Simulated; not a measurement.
Na2S (anti-fluorite)

```
Na2S
1.0
    0.00000     6.56784     6.56784
    3.28392     0.00000     3.28392
    3.28392     3.28392     0.00000
Na S
4 2
Direct
  0.12500   0.25000   0.25000
  0.62500   0.25000   0.25000
  0.37500   0.75000   0.75000
  0.87500   0.75000   0.75000
  0.00000   0.00000   0.00000
  0.50000   0.00000   0.00000
```

A phonon eigenvector at L = (0.5, 0.0, 0.0) is frozen into this cell: atom i moves by Q times the vector below, so Q is the largest atomic displacement, in Å. The cell is held. (q is in reciprocal vectors of the primitive cell; the cell shown is doubled to hold the pattern.)

```
atom       x       y       z
----  ------  ------  ------
Na1   -0.577   0.577   0.577
Na2    0.577  -0.577  -0.577
Na3   -0.577   0.577   0.577
Na4    0.577  -0.577  -0.577
```

Atoms not listed stay in place.

Computed with PBE (plane waves to 420 eV, PAW, scalar-relativistic). k mesh 9×9×9 (Γ-centred), Fermi-Dirac smearing 0.05 eV. E stands for the smeared free energy. Na2S was relaxed with its symmetry unable to fall. ΔE is measured from the undisplaced structure.

```
Q (Å)    ΔE (meV/cell)
-------  -------------
-0.2800            520
-0.2333            359
-0.1867       withheld
-0.1400            129
-0.0933             57
-0.0467             14
0.0000               0
0.0467              14
0.0933              57
0.1400             129
0.1867        withheld
0.2333             359
0.2800             520
```

Question: Fit an even polynomial form (powers 2, 4) to the given rows and predict ΔE at Q = -0.1867.

Answer: Least squares on the 11 given rows: ΔE = (6537)·Q² + (1203)·Q⁴, in meV/cell with Q in Å; root-mean-square residual 0.3 meV/cell. At -0.1867 the fit gives 229 meV/cell; the calculation gives 229 meV/cell, the same to the digits shown. The quadratic term alone would give 228 meV/cell.

(For displaced atoms, the force is minus the slope of the energy, and its curvature is a force constant, which sets phonon frequencies.)
